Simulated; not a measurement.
Si3N4 in space group P6_3/m (No. 176; Si on 6h, N on 2c, N on 6h) at seven volumes, DFT-LDA with PAW potentials, shape and atoms relaxed at each. One row is withheld.

```tsv
V (Å³/atom)	P (GPa)	gap on the k-mesh (eV)
9.336	28.23	4.53
9.644	17.47	4.44
9.952	?	?
10.259	-0.01	4.24
10.567	-7.06	4.14
10.875	-13.18	4.03
11.183	-18.46	3.94
```

### Question
Fit the shown pressures and predict the withheld one.

### Answer
P = (3/2)B₀(x^(7/2) − x^(5/2))[1 + (3/4)(B′ − 4)(x − 1)] with x = (V₀/V)^(2/3). Least squares on the six rows gives V₀ = 10.259 Å³/atom, B₀ = 252 GPa, B′ = 3.72. At V = 9.952, x = 1.0205 and P = 8.10 GPa. The run itself gave 8.12 GPa.

### Question
Do the same for the gap.

### Answer
A parabola in y = ln(V/V₀) gives E_g = 4.24 + (-3.3)y + (-2)y² eV; at y = -0.0304 that is 4.34 eV. The run gave 4.34 eV.

The LDA relaxation kept the symmetry of its start; phonons on a q-mesh show no instability.

Potentials: the later of the program's two PAW sets.
